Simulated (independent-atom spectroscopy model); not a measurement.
Photoelectron survey of GePb₂S₄

Material: GePb₂S₄, density 5.509 g/cm³ (from a DFT-relaxed cell). Simulated survey. Each area is atoms × Dirac-Hartree-Slater cross section × dipole angular factor (unpolarised light) × TPP-2M mean free path, with flat transmission and tabulated elemental binding energies, so there are no chemical shifts. The TPP-2M gap parameter is set to 0, which shortens the paths if the solid is an insulator. At this photon energy non-dipole terms are ignored and TPP-2M is extrapolated. Listed are full shells bound by more than 14 eV, with kinetic energy above 150 eV and area above 1 % of the strongest (a doublet is listed only if both partners pass the cuts on binding and kinetic energy, and then whole if its stronger partner passes 1 %); Auger lines and the 2s levels of N, O and F are left out, and shallow levels are bands in real solids.

Conditions: photon energy 9251.7 eV, 54.7° between source and analyser.

| binding energy (eV) | assignment | relative intensity |
| --- | --- | --- |
| 18.1 | Pb 5d5/2 | 2.7 |
| 20.7 | Pb 5d3/2 | 2.2 |
| 83.3 | Pb 5p3/2 | 6.2 |
| 106.4 | Pb 5p1/2 | 3.8 |
| 120.8 | Ge 3p3/2 | 1.1 |
| 124.9 | Ge 3p1/2 | 0.61 |
| 136.9 | Pb 4f7/2 | 2.5 |
| 141.7 | Pb 4f5/2 | 2.1 |
| 147.0 | Pb 5s | 3.6 |
| 180.1 | Ge 3s | 2.1 |
| 230.9 | S 2s | 4.6 |
| 412.2 | Pb 4d5/2 | 21.9 |
| 434.3 | Pb 4d3/2 | 16.9 |
| 643.5 | Pb 4p3/2 | 31.3 |
| 761.9 | Pb 4p1/2 | 18.2 |
| 891.8 | Pb 4s | 15.2 |
| 1217.0 | Ge 2p3/2 | 7.4 |
| 1248.1 | Ge 2p1/2 | 4.1 |
| 1414.6 | Ge 2s | 12.0 |
| 2472.0 | S 1s | 53.9 |
| 2484.0 | Pb 3d5/2 | 85.2 |
| 2586.0 | Pb 3d3/2 | 64.7 |
| 3066.0 | Pb 3p3/2 | 100.0 |
| 3554.0 | Pb 3p1/2 | 52.7 |
| 3851.0 | Pb 3s | 37.4 |

**Question.** How do the shares of the listed intensity compare with the atomic fractions?

**Answer.** Pb: 84.5 % of the intensity, 28.6 % of the atoms; S: 10.6 % of the intensity, 57.1 % of the atoms; Ge: 4.9 % of the intensity, 14.3 % of the atoms. Subshell cross sections and mean free paths differ from peak to peak.
